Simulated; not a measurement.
Input:

Input:
```yaml
crystal:
  lattice:
    - [0.0, 3.4607615099, 3.4607615099]
    - [3.4607615099, 0.0, 3.4607615099]
    - [3.4607615099, 3.4607615099, 0.0]
  atoms:
    - { symbol: Zr, position: [0.5, 0.5, 0.5], spin: -0.53 }
    - { symbol: Zr, position: [0.75, 0.75, 0.75], spin: -0.53 }
    - { symbol: Fe, position: [0.125, 0.125, 0.125], spin: 1.77 }
    - { symbol: Fe, position: [0.625, 0.125, 0.125], spin: 1.77 }
    - { symbol: Fe, position: [0.125, 0.125, 0.625], spin: 1.77 }
    - { symbol: Fe, position: [0.125, 0.625, 0.125], spin: 1.77 }
kpoints:
  mp_grid: { grid: [10, 10, 10] }
  band_path:
    path:
      - [[0.0, 0.0, 0.0], [0.5, 0.0, 0.5], [0.625, 0.25, 0.625]]  # Γ-X-U
      - [[0.375, 0.375, 0.75], [0.0, 0.0, 0.0], [0.5, 0.5, 0.5], [0.5, 0.25, 0.75], [0.5, 0.0, 0.5]]  # K-Γ-L-W-X
    npoints: 18
basis: { xc_grid: 2 }
hamiltonian:
  xc: pbesol
  pseudopotentials: { kind: paw }
magnetization: { spin_polarized: true }
scf:
  n_extra_bands: 17
  convergence: { dr2_threshold: 0.0000000001 }
  occupations: { method: gaussian, width: 0.1 }
checkpoint: { write: metal.run }
output:
  forces: true
  stress: true
  eigenvalues: true
  cutoff_correction: 700 eV
  dos:
    e_range: [-15.0, 12.0]
    de: 0.05
    nscf_kmesh: { grid: [16, 16, 16] }
    projected: { site_lists: { cell: [Fe, Zr] } }
```

Output (shortened):

```
Pseudopotential: Zr, paw, valence charge 12
Pseudopotential: Fe, paw, valence charge 16
Functional definition: PBEsol
Crystal: 6 atoms, lattice volume = 82.898 Å³
Basis set: ecut = 420 eV, 1639 PW (Γ), exchange–correlation on 72×72×72 points (8 copies of the dense FFT grid, shifted against one another)
Bands: 61, of which v1, the nominal top of the filled ones, is band 44 counted from 1 (43 counted from 0)
Symmetry: 48 space group operations
Space group: Fd-3m (ITA 227), of the structure as read, at distance tolerance 4.4e-5 Å
k-points: 47 of 1000
Starting moments: Σ|m| = 8.14 μB on 6 of 6 sites
SCF iter   1: F=—  HF=-26056.663934 eV  |F-HF|=—  |Δ(HF+E_count)|=         —  Δρ=6.89e-2 (↑6.27e-2 ↓6.89e-2)  dr2=9.20e0  dr2_m=1.43e-1  M=5.830 μB ∫|m|=7.082 μB  β_m=0.30  ethr=3.10e-3  ⟨swp⟩=4.7  Hψ=17365  notcnv=0  defer=131
Mixer restart at iter 1: flushing history
preconditioner: auto → Kerker (q_TF=auto, 2.756 Å⁻¹)
spin=Collinear: Kerker preconditioning applied to the charge; magnetization (m = ρ↑ − ρ↓) channel mixes plain (no charge-response kernel on spin).
SCF iter   2: F=—  HF=-26052.822037 eV  |F-HF|=—  |Δ(HF+E_count)|=    3.84e0  Δρ=3.55e-2 (↑1.73e-2 ↓3.55e-2)  dr2=1.93e0  dr2_m=3.04e-1  M=6.195 μB ∫|m|=7.812 μB  β_m=0.35  ethr=3.10e-3  ⟨swp⟩=2.4  Hψ=9430  notcnv=0  defer=771
SCF iter   3: F=—  HF=-26053.300050 eV  |F-HF|=—  |Δ(HF+E_count)|=   4.78e-1  Δρ=2.00e-2 (↑1.99e-2 ↓2.00e-2)  dr2=1.63e0  dr2_m=1.65e-1  M=6.134 μB ∫|m|=7.917 μB  β_m=0.67  ethr=2.19e-3  ⟨swp⟩=2.0  Hψ=6747  notcnv=0  defer=775
SCF iter   4: F=—  HF=-26054.606323 eV  |F-HF|=—  |Δ(HF+E_count)|=    1.31e0  Δρ=1.41e-2 (↑1.41e-2 ↓7.39e-3)  dr2=7.91e-1  dr2_m=1.18e-2  M=5.869 μB ∫|m|=8.003 μB  β_m=0.84  ethr=1.85e-3  ⟨swp⟩=2.1  Hψ=8372  notcnv=0  defer=773
SCF iter   5: F=—  HF=-26054.491618 eV  |F-HF|=—  |Δ(HF+E_count)|=   1.15e-1  Δρ=7.97e-3 (↑7.60e-3 ↓7.97e-3)  dr2=2.05e-1  dr2_m=5.83e-4  M=5.730 μB ∫|m|=8.003 μB  β_m=0.92  ethr=8.98e-4  ⟨swp⟩=2.2  Hψ=8533  notcnv=0  defer=799
SCF iter   6: F=—  HF=-26054.565147 eV  |F-HF|=—  |Δ(HF+E_count)|=   7.35e-2  Δρ=5.25e-3 (↑3.95e-3 ↓5.25e-3)  dr2=8.04e-2  dr2_m=4.33e-4  M=5.790 μB ∫|m|=8.082 μB  β_m=0.96  ethr=2.32e-4  ⟨swp⟩=2.1  Hψ=7018  notcnv=0  defer=800
SCF iter   7: F=—  HF=-26054.570820 eV  |F-HF|=—  |Δ(HF+E_count)|=   5.67e-3  Δρ=1.16e-3 (↑1.16e-3 ↓4.00e-4)  dr2=5.70e-4  dr2_m=3.54e-4  M=5.829 μB ∫|m|=8.153 μB  β_m=0.98  ethr=9.14e-5  ⟨swp⟩=2.0  Hψ=8162  notcnv=0  defer=793
SCF iter   8: F=—  HF=-26054.570546 eV  |F-HF|=—  |Δ(HF+E_count)|=   2.75e-4  Δρ=3.45e-4 (↑3.45e-4 ↓2.58e-4)  dr2=4.53e-6  dr2_m=6.78e-5  M=5.829 μB ∫|m|=8.158 μB  β_m=0.99  ethr=6.48e-7  ⟨swp⟩=2.0  Hψ=8541  notcnv=0  defer=793
SCF iter  14: F=-26054.570538 eV  HF=-26054.570538 eV  |F-HF|=0.00e0  |Δ(HF+E_count)|=  3.64e-12  Δρ=1.58e-8 (↑9.18e-9 ↓1.58e-8)  dr2=5.44e-13  dr2_m=9.48e-15  M=5.831 μB ∫|m|=8.165 μB  ethr=1.00e-12  ⟨swp⟩=8.2  Hψ=22321  notcnv=0
SCF 1 converged in 14 iterations: F = -26054.570538 eV  dr2 = 5.44e-13
NSCF: frozen V_eff on 110 k-points
NSCF: frozen V_eff on 145 k-points
SCF converged after 14 iterations
Magnetization: 5.8306 μB (46.9153 up, 41.0847 down)
Absolute magnetization: 8.1651 μB (∫|ρ↑−ρ↓|, with the PAW one-centre terms)
Spin contamination: 0.5053 ħ² per cell (⟨S²⟩ above its minimum at these occupations)
Per-site moments (μB) at R_I (Å): [(-0.3228396376754103, 1.1836736399030943), (-0.3228396376754102, 1.1836736399030936), (1.731564711315186, 1.00944027183437), (1.731564711315187, 1.00944027183437), (1.731564711315186, 1.00944027183437), (1.7315647113151855, 1.00944027183437)]
Free energy (F): -26054.570538 eV
Harris-Foulkes:  -26054.570538 eV  (|F-HF|=0.00e0)
Internal energy: -26054.546647 eV  (E = F + TS)
E sigma→0 (E₀):  -26054.558593 eV
Entropy (-TS):   -0.023891 eV (-3.982 meV/atom)
Estimated correction to a cutoff of 700 eV: -0.011000 eV
Fermi energy:    18.122588 eV
--- Per-component energies (eV) ---
  E_band       = -972.035484
  E_kinetic    = 2084.176261
  E_local      = -10686.512943  (includes V_loc(G=0)·N_el)
  E_nonlocal   = 1030.482586
  E_hartree    = 4470.563267
  E_xc         = -795.898639
  E_vxc        = -995.007995  (∫ρ·V_xc dr)
  E_paw        = -11134.845721  (= ΣΔE_a)
  E_vpaw       = -1346.303358  (= ΣTr[D̂ρ^β])
  E_aug_tail   = 0.003346  (compensation charges beyond the density's cutoff)
  E_ewald      = -11023.563051
  E_core_change = 1.048248  (= ΣΔE_core)
  E_smearing   = -0.023891  (= −TS)
  E_closure    =  0.000000  (closes the sum)
  Σ components = -26054.570538   (vs F -26054.570538, Δ=0.00e0)
  [band-id]    e_kinetic+e_local+e_nonlocal+2·e_hartree+e_vxc+e_vpaw+e_augmentation_tail = -972.035569   (vs E_band -972.035484, Δ=-8.52e-5)
--- Forces (eV/Å), atoms counted from 1 ---
  atom   1  Zr     0.00000000     0.00000000     0.00000000
  atom   2  Zr     0.00000000     0.00000000     0.00000000
  atom   3  Fe     0.00000000     0.00000000     0.00000000
  atom   4  Fe     0.00000000     0.00000000     0.00000000
  atom   5  Fe     0.00000000     0.00000000     0.00000000
  atom   6  Fe     0.00000000     0.00000000     0.00000000
  max |Σ_I F_I| component: 1.85e-17 eV/Å
--- Stress (GPa, compression-positive) ---
        0.001505       0.000000       0.000000
        0.000000       0.001505       0.000000
        0.000000       0.000000       0.001505
  P = ⅓ Tr σ = 0.0015 GPa (0.015 kbar)
--- Band table (eV; the first three rows and the last of 94) ---
  k-point 0 ↑: bands = ["-69.5611", "-69.4884", "-69.4884", "-69.4884", "-36.0496", "-35.8025", "-35.8025", "-35.8025", "-35.7223", "-35.7223", "-35.5597", "-35.5597", "-35.5597", "-35.5418", "-35.5418", "-35.5418", "-30.2119", "-30.0044", "-8.4793", …
  k-point 1 ↑: bands = ["-69.5597", "-69.4897", "-69.4884", "-69.4884", "-36.0422", "-35.8009", "-35.7991", "-35.7991", "-35.7206", "-35.7206", "-35.5635", "-35.5635", "-35.5597", "-35.5513", "-35.5431", "-35.5431", "-30.2078", "-30.0082", "-8.4845", …
  k-point 2 ↑: bands = ["-69.5560", "-69.4934", "-69.4884", "-69.4884", "-36.0220", "-35.7953", "-35.7905", "-35.7905", "-35.7148", "-35.7148", "-35.5785", "-35.5764", "-35.5764", "-35.5597", "-35.5448", "-35.5448", "-30.1965", "-30.0191", "-8.4976", …
  k-point 46 ↓: bands = ["-67.5225", "-67.5225", "-67.4840", "-67.4840", "-33.8943", "-33.8943", "-33.7897", "-33.7897", "-33.7258", "-33.7258", "-33.7198", "-33.7198", "-33.6522", "-33.6522", "-33.5970", "-33.5970", "-30.3062", "-30.3062", "-8.8383", …
```

Cost: around 2.8 core-minutes (rough) on shared cores.

The workflow started from an entry of the Crystallography Open Database (COD). Its standing as an ambient phase is unchecked. The cell was relaxed with PBEsol under the symmetry of its start; its stability against distortions is not shown here. The final state is ferrimagnetic, chosen from 5 collinear starts compared on coarse meshes (ties went to the first, and starts can fall back to one state), not a proven ground state. Spin–orbit coupling is left out wherever it is not named.

Potentials: the later of the program's two PAW sets.

The program is a plane-wave DFT code.
